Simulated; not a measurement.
Input file for the program:

Input:
```yaml
crystal:
  lattice:
    - [2.7400001704, 0.0, 0.0]
    - [-1.3700000852, 2.372909754, 0.0]
    - [0.0, 0.0, 4.39496]
  atoms:
    - { symbol: Tc, position: [0.3333333333, 0.6666666667, 0.75] }
    - { symbol: Tc, position: [0.6666666667, 0.3333333333, 0.25] }
kpoints:
  mp_grid: { grid: [14, 14, 8] }
basis: { xc_grid: 2 }
hamiltonian:
  xc: pbe
  dispersion: d3bj
  pseudopotentials: { paw: { folder: ./paw }, kind: paw }
scf:
  occupations: { method: gaussian, width: 0.1 }
relax:
  f_tol: 0.02
  max_steps: 150
  cell: {}
output: { eigenvalues: true }
```

Output (shortened):

```
Pseudopotential: Tc, paw, valence charge 15
Functional definition: PBE
Crystal: 2 atoms, lattice volume = 28.575 Å³
Basis set: ecut = 500 eV, 713 PW (Γ), exchange–correlation on 40×40×72 points (8 copies of the dense FFT grid, shifted against one another)
Bands: 19, of which v1, the nominal top of the filled ones, is band 15 counted from 1 (14 counted from 0)
Symmetry: 24 space group operations
Space group: P63/mmc (ITA 194), of the structure as read, at distance tolerance 3.1e-5 Å
k-points: 120 of 1568
SCF 1 converged in 6 iterations: F = -10797.366530 eV  dr2 = 5.33e-9
relax step   1: F+E_penalty+E_count = -10797.36652954 eV  Δ(F+E_penalty+E_count) = +0.000e0 eV  max|allowed force component| = 3.759e-17 eV/Å  Δτ_max = 0.0000 Å  P = -4.306 GPa  Ω = 28.575 Å³  (6 SCF iters, dr2 threshold 1.00e-7 eV, accepted)
Crystal: 2 atoms, lattice volume = 27.602 Å³
Basis set: ecut = 500 eV, 687 PW (Γ), exchange–correlation on 40×40×72 points (8 copies of the dense FFT grid, shifted against one another)
SCF 2 converged in 6 iterations: F = -10797.359907 eV  dr2 = 5.79e-12
relax step   2: F+E_penalty+E_count = -10797.35990711 eV  Δ(F+E_penalty+E_count) = +6.622e-3 eV  max|allowed force component| = 1.735e-17 eV/Å  Δτ_max = 0.0000 Å  P = +6.869 GPa  Ω = 27.602 Å³  energy of the carried Pulay correction = +2.555e-5 eV  (6 SCF …
Crystal: 2 atoms, lattice volume = 28.192 Å³
Basis set: ecut = 500 eV, 699 PW (Γ), exchange–correlation on 40×40×72 points (8 copies of the dense FFT grid, shifted against one another)
SCF 3 converged in 6 iterations: F = -10797.372013 eV  dr2 = 2.41e-12
relax step   3: F+E_penalty+E_count = -10797.37201298 eV  Δ(F+E_penalty+E_count) = -5.483e-3 eV  max|allowed force component| = 2.833e-17 eV/Å  Δτ_max = 0.0000 Å  P = -0.152 GPa  Ω = 28.192 Å³  energy of the carried Pulay correction = +9.949e-6 eV  (6 SCF iters, accepted)
Crystal: 2 atoms, lattice volume = 28.178 Å³
SCF 4 converged in 6 iterations: F = -10797.372023 eV  dr2 = 2.24e-14
relax step   4: F+E_penalty+E_count = -10797.37202338 eV  Δ(F+E_penalty+E_count) = -1.040e-5 eV  max|allowed force component| = 2.197e-17 eV/Å  Δτ_max = 0.0000 Å  P = +0.007 GPa  Ω = 28.178 Å³  energy of the carried Pulay correction = +1.032e-5 eV  (6 SCF …
Crystal: 2 atoms, lattice volume = 28.178 Å³
Basis set: ecut = 500 eV, 699 PW (Γ), exchange–correlation on 40×40×64 points (8 copies of the dense FFT grid, shifted against one another)
SCF 5 converged in 7 iterations: F = -10797.372017 eV  dr2 = 5.44e-16
relax step   5: F+E_penalty+E_count = -10797.37201739 eV  Δ(F+E_penalty+E_count) = +5.984e-6 eV  max|allowed force component| = 1.793e-17 eV/Å  Δτ_max = 0.0000 Å  P = +0.005 GPa  Ω = 28.178 Å³  stress off target by 1.98e-2 GPa  SCF on the basis re-selected at …
SCF converged after 7 iterations
Stability not checked: this state was not tested for a lower state beside it, because too few of the mixer's solves of this state at the end of the SCF gave a …
Free energy (F): -10797.372017 eV
Harris-Foulkes:  -10797.372017 eV  (|F-HF|=0.00e0)
Internal energy: -10797.361436 eV  (E = F + TS)
E sigma→0 (E₀):  -10797.366727 eV
Entropy (-TS):   -0.010582 eV (-5.291 meV/atom)
Fermi energy:    22.751959 eV
--- Per-component energies (eV) ---
  E_band       = -84.942707
  E_kinetic    = 1249.381800
  E_local      = -2339.574516  (includes V_loc(G=0)·N_el)
  E_nonlocal   = 572.302487
  E_hartree    = 632.412075
  E_xc         = -479.886796
  E_vxc        = -591.138022  (∫ρ·V_xc dr)
  E_paw        = -6556.599316  (= ΣΔE_a)
  E_vpaw       = -240.738545  (= ΣTr[D̂ρ^β])
  E_aug_tail   = -0.000058  (compensation charges beyond the density's cutoff)
  E_ewald      = -3874.103611
  E_disp       = -1.293499  (pairwise vdW)
  E_smearing   = -0.010582  (= −TS)
  E_closure    =  0.000000  (closes the sum)
  Σ components = -10797.372017   (vs F -10797.372017, Δ=0.00e0)
--- Forces (eV/Å), atoms counted from 1 ---
  atom   1  Tc     0.00000000     0.00000000     0.00000000
  atom   2  Tc     0.00000000     0.00000000     0.00000000
  max |Σ_I F_I| component: 1.16e-18 eV/Å
--- Stress (GPa, compression-positive) ---
        0.017309       0.000000       0.000000
        0.000000       0.017309       0.000000
        0.000000       0.000000      -0.019787
  P = ⅓ Tr σ = 0.0049 GPa (0.049 kbar)
--- Band table (eV; the first three rows and the last of 120) ---
  k-point 0: bands = ["-44.0234", "-43.7648", "-16.6801", "-15.5136", "-15.5136", "-15.3162", "-15.3162", "-15.2722", "15.4158", "17.2576", "21.1886", "21.1886", "21.2788", "21.9294", "21.9294", "22.6344", "22.6344", "24.5233", "25.3689"]
  k-point 1: bands = ["-44.0137", "-43.7749", "-16.6294", "-15.5062", "-15.5062", "-15.3291", "-15.3238", "-15.3238", "15.5912", "17.3135", "21.0989", "21.0989", "21.1847", "21.8232", "21.8232", "22.8723", "22.8723", "24.0128", "25.3824"]
  k-point 2: bands = ["-43.9862", "-43.8034", "-16.4840", "-15.4895", "-15.4850", "-15.4850", "-15.3454", "-15.3454", "16.0828", "17.4487", "20.9526", "20.9702", "20.9702", "21.5662", "21.5662", "22.8528", "23.4230", "23.4230", "25.3468"]
  k-point 119: bands = ["-43.7297", "-43.7297", "-16.4092", "-16.4092", "-16.0690", "-16.0690", "-15.5221", "-15.5221", "18.7170", "18.7170", "19.5522", "19.5522", "20.9668", "20.9668", "22.7354", "22.7354", "25.4817", "25.4817", "31.8593"]
--- Relaxed structure (4 steps of the walk, 3 accepted, 1 SCFs on fresh bases) ---
  F+E_penalty+E_count = -10797.37201739 eV   max|allowed force component| = 1.793e-17 eV/Å   (the final SCF, on the basis selected at the relaxed cell)
  cell:  # Å, volume = 28.1777 Å³
    - [2.728931199952117, 0.0, 0.0]
    - [-1.3644655999760584, 2.3633237443384845, -4.360166183124066e-19]
    - [0.0, -8.075636225154495e-19, 4.369071308796243]
  atoms:
    - { symbol: Tc, position: [0.3333333333333333, 0.6666666666666666, 0.7499999999999999] }
    - { symbol: Tc, position: [0.6666666666666666, 0.3333333333333333, 0.24999999999999997] }
```

Cost: very roughly 24 core-seconds on shared cores.

Space group P6_3/mmc (hcp (Mg type)). The cell was relaxed with PBE+D3(BJ) under the symmetry of its start. The run is not spin-polarised. The pairwise dispersion correction was not fitted to metals. Scalar-relativistic: spin–orbit coupling is off unless named, which matters more the heavier the elements.

Potentials: the earlier of the program's two PAW sets.

The program is a plane-wave DFT code.
